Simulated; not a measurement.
A run. Input:

Input:
```yaml
crystal:
  lattice:
    - [11.9992033455, 0.0, 0.0]
    - [-5.9996016727, 10.3916149224, 0.0]
    - [0.0, 0.0, 6.0388308528]
  atoms:
    - { symbol: Ta, position: [0.0, 0.0, 0.0] }
    - { symbol: S, position: [0.1245407683, 0.1751566017, 0.2705939603] }
    - { symbol: S, position: [0.1751566017, 0.0506158334, 0.7294060397] }
    - { symbol: Ta, position: [0.0713857827, 0.2900116461, 0.9994163171] }
    - { symbol: S, position: [0.199403786, 0.4859441976, 0.2418743051] }
    - { symbol: S, position: [0.2520458142, 0.3536555304, 0.7333660833] }
    - { symbol: Ta, position: [0.1517508341, 0.6322358796, 0.9995028126] }
    - { symbol: S, position: [0.2865404116, 0.800596214, 0.2418743051] }
    - { symbol: S, position: [0.3333333333, 0.6666666667, 0.7555822406] }
    - { symbol: Ta, position: [0.2186258634, 0.9286142173, 0.9994163171] }
    - { symbol: S, position: [0.3536555304, 0.1016097162, 0.2666339167] }
    - { symbol: S, position: [0.4072809808, 0.9723241778, 0.7578531054] }
    - { symbol: Ta, position: [0.2900116461, 0.2186258634, 0.0005836829] }
    - { symbol: S, position: [0.434956803, 0.4072809808, 0.2421468946] }
    - { symbol: S, position: [0.4859441976, 0.2865404116, 0.7581256949] }
    - { symbol: Ta, position: [0.3677641204, 0.5195149545, 0.9995028126] }
    - { symbol: S, position: [0.5140558024, 0.7134595884, 0.2418743051] }
    - { symbol: S, position: [0.565043197, 0.5927190192, 0.7578531054] }
    - { symbol: Ta, position: [0.4804850455, 0.8482491659, 0.9995028126] }
    - { symbol: S, position: [0.5927190192, 0.0276758222, 0.2421468946] }
    - { symbol: S, position: [0.6463444696, 0.8983902838, 0.7333660833] }
    - { symbol: Ta, position: [0.5195149545, 0.1517508341, 0.0004971874] }
    - { symbol: S, position: [0.6666666667, 0.3333333333, 0.2444177594] }
    - { symbol: S, position: [0.7134595884, 0.199403786, 0.7581256949] }
    - { symbol: Ta, position: [0.6322358796, 0.4804850455, 0.0004971874] }
    - { symbol: S, position: [0.7479541858, 0.6463444696, 0.2666339167] }
    - { symbol: S, position: [0.800596214, 0.5140558024, 0.7581256949] }
    - { symbol: Ta, position: [0.7099883539, 0.7813741366, 0.9994163171] }
    - { symbol: S, position: [0.8248433983, 0.9493841666, 0.2705939603] }
    - { symbol: S, position: [0.8754592317, 0.8248433983, 0.7294060397] }
    - { symbol: Ta, position: [0.7813741366, 0.0713857827, 0.0005836829] }
    - { symbol: S, position: [0.8983902838, 0.2520458142, 0.2666339167] }
    - { symbol: S, position: [0.9493841666, 0.1245407683, 0.7294060397] }
    - { symbol: Ta, position: [0.8482491659, 0.3677641204, 0.0004971874] }
    - { symbol: S, position: [0.9723241778, 0.565043197, 0.2421468946] }
    - { symbol: S, position: [0.0276758222, 0.434956803, 0.7578531054] }
    - { symbol: Ta, position: [0.9286142173, 0.7099883539, 0.0005836829] }
    - { symbol: S, position: [0.0506158334, 0.8754592317, 0.2705939603] }
    - { symbol: S, position: [0.1016097162, 0.7479541858, 0.7333660833] }
kpoints:
  mp_grid: { grid: [4, 4, 7] }
basis: { xc_grid: 2 }
hamiltonian:
  xc: pbesol
  pseudopotentials: { kind: paw }
scf:
  occupations: { method: gaussian, width: 0.05 }
relax:
  f_tol: 0.002
  max_steps: 60
  cell: { stress_tol: 0.015 }
output: { eigenvalues: true }
```

Output (shortened):

```
Pseudopotential: Ta, paw, valence charge 13
Pseudopotential: S, paw, valence charge 6
Functional definition: PBEsol
Crystal: 39 atoms, lattice volume = 752.988 Å³
Basis set: ecut = 420 eV, 14703 PW (Γ), exchange–correlation on 162×162×90 points (8 copies of the dense FFT grid, shifted against one another)
Bands: 202, of which v1, the nominal top of the filled ones, is band 163 counted from 1 (162 counted from 0)
Symmetry: 6 space group operations
Space group: P-3 (ITA 147), of the structure as read, at distance tolerance 9.1e-5 Å
k-points: 22 of 112
SCF 1 converged in 9 iterations: F = -150534.709780 eV  dr2 = 2.12e-8
relax step   1: F+E_penalty+E_count = -150534.70978016 eV  Δ(F+E_penalty+E_count) = +0.000e0 eV  max|allowed force component| = 1.959e-2 eV/Å  Δτ_max = 0.0000 Å  P = -0.003 GPa  Ω = 752.988 Å³  (9 SCF iters, dr2 threshold 1.00e-7 eV, accepted)
Crystal: 39 atoms, lattice volume = 753.506 Å³
SCF 2 converged in 7 iterations: F = -150534.709996 eV  dr2 = 8.65e-9
relax step   2: F+E_penalty+E_count = -150534.70999569 eV  Δ(F+E_penalty+E_count) = -2.155e-4 eV  max|allowed force component| = 2.008e-2 eV/Å  Δτ_max = 0.0054 Å  P = +0.045 GPa  Ω = 753.506 Å³  energy of the carried Pulay correction = -7.998e-5 eV  (7 SCF …
Crystal: 39 atoms, lattice volume = 754.288 Å³
SCF 3 converged in 6 iterations: F = -150534.710305 eV  dr2 = 8.88e-9
relax step   3: F+E_penalty+E_count = -150534.71030549 eV  Δ(F+E_penalty+E_count) = -3.098e-4 eV  max|allowed force component| = 1.273e-2 eV/Å  Δτ_max = 0.0023 Å  P = -0.008 GPa  Ω = 754.288 Å³  energy of the carried Pulay correction = -2.005e-4 eV  (6 SCF …
Crystal: 39 atoms, lattice volume = 754.142 Å³
SCF 4 converged in 6 iterations: F = -150534.710374 eV  dr2 = 1.10e-9
relax step   4: F+E_penalty+E_count = -150534.71037411 eV  Δ(F+E_penalty+E_count) = -6.862e-5 eV  max|allowed force component| = 8.894e-3 eV/Å  Δτ_max = 0.0005 Å  P = -0.002 GPa  Ω = 754.142 Å³  energy of the carried Pulay correction = -1.780e-4 eV  (6 SCF …
Crystal: 39 atoms, lattice volume = 754.192 Å³
SCF 5 converged in 6 iterations: F = -150534.710406 eV  dr2 = 2.23e-9
relax step   5: F+E_penalty+E_count = -150534.71040605 eV  Δ(F+E_penalty+E_count) = -3.194e-5 eV  max|allowed force component| = 2.344e-3 eV/Å  Δτ_max = 0.0011 Å  P = -0.001 GPa  Ω = 754.192 Å³  energy of the carried Pulay correction = -1.857e-4 eV  (6 SCF …
Crystal: 39 atoms, lattice volume = 754.251 Å³
SCF 6 converged in 8 iterations: F = -150534.710390 eV  dr2 = 2.04e-11
relax step   6: F+E_penalty+E_count = -150534.71038953 eV  Δ(F+E_penalty+E_count) = +1.651e-5 eV  max|allowed force component| = 3.993e-3 eV/Å  Δτ_max = 0.0008 Å  P = +0.001 GPa  Ω = 754.251 Å³  energy of the carried Pulay correction = -1.948e-4 eV  (8 SCF …
Crystal: 39 atoms, lattice volume = 754.223 Å³
SCF 7 converged in 8 iterations: F = -150534.710409 eV  dr2 = 1.15e-11
relax step   7: F+E_penalty+E_count = -150534.71040899 eV  Δ(F+E_penalty+E_count) = -2.938e-6 eV  max|allowed force component| = 7.284e-4 eV/Å  Δτ_max = 0.0004 Å  P = +0.001 GPa  Ω = 754.223 Å³  energy of the carried Pulay correction = -1.906e-4 eV  (8 SCF iters, accepted)
Crystal: 39 atoms, lattice volume = 754.223 Å³
SCF 8 converged in 6 iterations: F = -150534.710602 eV  dr2 = 2.64e-11
relax step   8: F+E_penalty+E_count = -150534.71060184 eV  Δ(F+E_penalty+E_count) = -1.929e-4 eV  max|allowed force component| = 7.286e-4 eV/Å  Δτ_max = 0.0000 Å  P = +0.002 GPa  Ω = 754.223 Å³  stress off target by 1.60e-3 GPa  SCF on the basis re-selected …
SCF converged after 6 iterations
Free energy (F): -150534.710602 eV
Harris-Foulkes:  -150534.710602 eV  (|F-HF|=2.91e-11)
Internal energy: -150534.705983 eV  (E = F + TS)
E sigma→0 (E₀):  -150534.708292 eV
Entropy (-TS):   -0.004619 eV (-0.118 meV/atom)
Fermi energy:    10.284873 eV
--- Per-component energies (eV) ---
  E_band       = -2509.760509
  E_kinetic    = 7544.559024
  E_local      = -18998.116473  (includes V_loc(G=0)·N_el)
  E_nonlocal   = 968.163790
  E_hartree    = 7268.665416
  E_xc         = -5328.110718
  E_vxc        = -4931.506974  (∫ρ·V_xc dr)
  E_paw        = -122732.815048  (= ΣΔE_a)
  E_vpaw       = -1630.192704  (= ΣTr[D̂ρ^β])
  E_aug_tail   = 0.001840  (compensation charges beyond the density's cutoff)
  E_ewald      = -19261.441900
  E_core_change = 4.388086  (= ΣΔE_core)
  E_smearing   = -0.004619  (= −TS)
  E_closure    = 0.000000  (closes the sum)
  Σ components = -150534.710602   (vs F -150534.710602, Δ=0.00e0)
--- Forces (eV/Å), atoms counted from 1 ---
  atom   1  Ta     0.00000000     0.00000000     0.00000000
  atom   2  S      0.00018619    -0.00019799     0.00035063
  atom   3  S     -0.00007837    -0.00026024    -0.00035063
  atom   4  Ta    -0.00032791    -0.00042334    -0.00031708
  atom   5  S     -0.00031237     0.00039119    -0.00025811
  atom   6  S      0.00009789    -0.00019465    -0.00017146
  atom   7  Ta     0.00013293     0.00072860     0.00066298
  atom   8  S      0.00049497     0.00007492    -0.00025811
  atom   9  S      0.00000000     0.00000000     0.00000426
  atom  10  Ta    -0.00020267     0.00049565    -0.00031708
  atom  11  S     -0.00011962    -0.00018209     0.00017146
  atom  12  S      0.00036095     0.00000954     0.00046739
  atom  13  Ta    -0.00053058     0.00007231     0.00031708
  atom  14  S      0.00017222     0.00031736    -0.00046739
  atom  15  S      0.00018260     0.00046612     0.00025811
  atom  16  Ta    -0.00069745    -0.00024918     0.00066298
  atom  17  S     -0.00018260    -0.00046612    -0.00025811
  atom  18  S     -0.00017222    -0.00031736     0.00046739
  atom  19  Ta     0.00056452    -0.00047942     0.00066298
  atom  20  S     -0.00036095    -0.00000954    -0.00046739
  atom  21  S      0.00011962     0.00018209    -0.00017146
  atom  22  Ta    -0.00056452     0.00047942    -0.00066298
  atom  23  S      0.00000000     0.00000000    -0.00000426
  atom  24  S     -0.00049497    -0.00007492     0.00025811
  atom  25  Ta     0.00069745     0.00024918    -0.00066298
  atom  26  S     -0.00009789     0.00019465     0.00017146
  atom  27  S      0.00031237    -0.00039119     0.00025811
  atom  28  Ta     0.00053058    -0.00007231    -0.00031708
  atom  29  S      0.00007837     0.00026024     0.00035063
  atom  30  S     -0.00018619     0.00019799    -0.00035063
  atom  31  Ta     0.00020267    -0.00049565     0.00031708
  atom  32  S      0.00021751    -0.00001255     0.00017146
  atom  33  S      0.00026456     0.00006225    -0.00035063
  atom  34  Ta    -0.00013293    -0.00072860    -0.00066298
  atom  35  S      0.00018874    -0.00030782    -0.00046739
  atom  36  S     -0.00018874     0.00030782     0.00046739
  atom  37  Ta     0.00032791     0.00042334     0.00031708
  atom  38  S     -0.00026456    -0.00006225     0.00035063
  atom  39  S     -0.00021751     0.00001255    -0.00017146
  max |Σ_I F_I| component: 4.90e-18 eV/Å
--- Stress (GPa, compression-positive) ---
        0.001590       0.000000       0.000000
        0.000000       0.001590       0.000000
        0.000000       0.000000       0.001600
  P = ⅓ Tr σ = 0.0016 GPa (0.016 kbar)
--- Band table (eV; the first three rows and the last of 22) ---
  k-point 0: bands = ["-58.6342", "-58.6319", "-58.6313", "-58.6313", "-58.6290", "-58.6290", "-58.1098", "-58.1040", "-58.1040", "-58.0961", "-58.0961", "-58.0921", "-58.0538", "-25.3052", "-25.2745", "-25.2745", "-25.2638", "-25.2207", "-25.2207", …
  k-point 1: bands = ["-58.6342", "-58.6319", "-58.6313", "-58.6313", "-58.6290", "-58.6290", "-58.1098", "-58.1040", "-58.1040", "-58.0961", "-58.0961", "-58.0921", "-58.0538", "-25.3052", "-25.2745", "-25.2745", "-25.2638", "-25.2207", "-25.2207", …
  k-point 2: bands = ["-58.6342", "-58.6319", "-58.6313", "-58.6313", "-58.6290", "-58.6290", "-58.1098", "-58.1040", "-58.1040", "-58.0961", "-58.0961", "-58.0921", "-58.0538", "-25.3052", "-25.2745", "-25.2745", "-25.2638", "-25.2207", "-25.2207", …
  k-point 21: bands = ["-58.6337", "-58.6331", "-58.6313", "-58.6301", "-58.6295", "-58.6290", "-58.1098", "-58.1040", "-58.1040", "-58.0961", "-58.0961", "-58.0921", "-58.0538", "-25.2993", "-25.2906", "-25.2711", "-25.2374", "-25.2278", "-25.2245", …
--- Relaxed structure (7 steps of the walk, 6 accepted, 1 SCFs on fresh bases) ---
  F+E_penalty+E_count = -150534.71060184 eV   max|allowed force component| = 7.286e-4 eV/Å   (the final SCF, on the basis selected at the relaxed cell)
  cell:  # Å, volume = 754.2233 Å³
    - [11.997365718620069, -2.886278946563497e-11, 1.5929169342243683e-18]
    - [-5.998682859285038, 10.39002349083196, -7.964584671088611e-19]
    - [8.01666214944106e-19, 0.0, 6.050586825028806]
  atoms:
    - { symbol: Ta, position: [0.0, 0.0, 0.0] }
    - { symbol: S, position: [0.12447763550824167, 0.1749574425124591, 0.2702967389735834] }
    - { symbol: S, position: [0.17495744251245907, 0.050479807004217433, 0.7297032610264167] }
    - { symbol: Ta, position: [0.07151412632117148, 0.28999320021983144, 0.9995263066831148] }
    - { symbol: S, position: [0.19929353407239714, 0.4859996299098207, 0.24169214525493657] }
    - { symbol: S, position: [0.2520813371307784, 0.35358853629356496, 0.7336333134885095] }
    - { symbol: Ta, position: [0.15181117473366518, 0.6326780392256217, 0.999659964452343] }
    - { symbol: S, position: [0.2867060958374236, 0.800706465927603, 0.24169214525493657] }
    - { symbol: S, position: [0.33333333333333337, 0.6666666666666667, 0.7564078447603771] }
    - { symbol: Ta, position: [0.21847907389865998, 0.9284858736788286, 0.9995263066831148] }
    - { symbol: S, position: [0.3535885362935649, 0.10150719916278661, 0.2663666865114904] }
    - { symbol: S, position: [0.4073062966754724, 0.9721963390185799, 0.7586823931628844] }
    - { symbol: Ta, position: [0.2899932002198313, 0.2184790738986599, 0.00047369331688529526] }
    - { symbol: S, position: [0.4351099576568923, 0.4073062966754726, 0.2413176068371156] }
    - { symbol: S, position: [0.4859996299098206, 0.2867060958374235, 0.7583078547450635] }
    - { symbol: Ta, position: [0.3673219607743785, 0.5191331355080436, 0.999659964452343] }
    - { symbol: S, position: [0.5140003700901794, 0.7132939041625763, 0.24169214525493657] }
    - { symbol: S, position: [0.5648900423431078, 0.5926937033245274, 0.7586823931628844] }
    - { symbol: Ta, position: [0.4808668644919566, 0.848188825266335, 0.999659964452343] }
    - { symbol: S, position: [0.5926937033245276, 0.02780366098141985, 0.2413176068371156] }
    - { symbol: S, position: [0.6464114637064352, 0.8984928008372134, 0.7336333134885095] }
    - { symbol: Ta, position: [0.5191331355080435, 0.15181117473366515, 0.00034003554765714704] }
    - { symbol: S, position: [0.6666666666666669, 0.33333333333333337, 0.24359215523962297] }
    - { symbol: S, position: [0.7132939041625767, 0.19929353407239705, 0.7583078547450635] }
    - { symbol: Ta, position: [0.6326780392256217, 0.48086686449195626, 0.0003400355476571471] }
    - { symbol: S, position: [0.7479186628692216, 0.6464114637064351, 0.2663666865114904] }
    - { symbol: S, position: [0.8007064659276031, 0.5140003700901793, 0.7583078547450635] }
    - { symbol: Ta, position: [0.7100067997801689, 0.78152092610134, 0.9995263066831148] }
    - { symbol: S, position: [0.8250425574875411, 0.9495201929957828, 0.2702967389735834] }
    - { symbol: S, position: [0.8755223644917584, 0.8250425574875407, 0.7297032610264167] }
    - { symbol: Ta, position: [0.7815209261013402, 0.07151412632117136, 0.0004736933168852952] }
    - { symbol: S, position: [0.8984928008372134, 0.25208133713077835, 0.2663666865114904] }
    - { symbol: S, position: [0.9495201929957827, 0.1244776355082416, 0.7297032610264167] }
    - { symbol: Ta, position: [0.848188825266335, 0.3673219607743784, 0.00034003554765714704] }
    - { symbol: S, position: [0.9721963390185804, 0.5648900423431077, 0.2413176068371156] }
    - { symbol: S, position: [0.027803660981419898, 0.43510995765689237, 0.7586823931628844] }
    - { symbol: Ta, position: [0.928485873678829, 0.7100067997801688, 0.00047369331688529515] }
    - { symbol: S, position: [0.05047980700421739, 0.8755223644917582, 0.2702967389735834] }
    - { symbol: S, position: [0.10150719916278667, 0.7479186628692217, 0.7336333134885095] }
```

Cost: roughly 21 core-minutes on shared cores.

The start of the workflow was typed in or built on a structure type; neither database checked (COD, Materials Project) lists it. COD files the formula under space group No. 42, 164, 166, 194. Whether it is the stable phase at ambient conditions was not checked. Symmetry was held in the PBEsol relaxation; its stability against distortions is not shown here. The run is not spin-polarised. A crystal of weakly bound layers computed without a dispersion correction: the cell and the soft elastic constants depend strongly on that. Spin–orbit coupling is left out wherever it is not named.

Potentials: the later of the program's two PAW sets.

The program is a plane-wave DFT code.
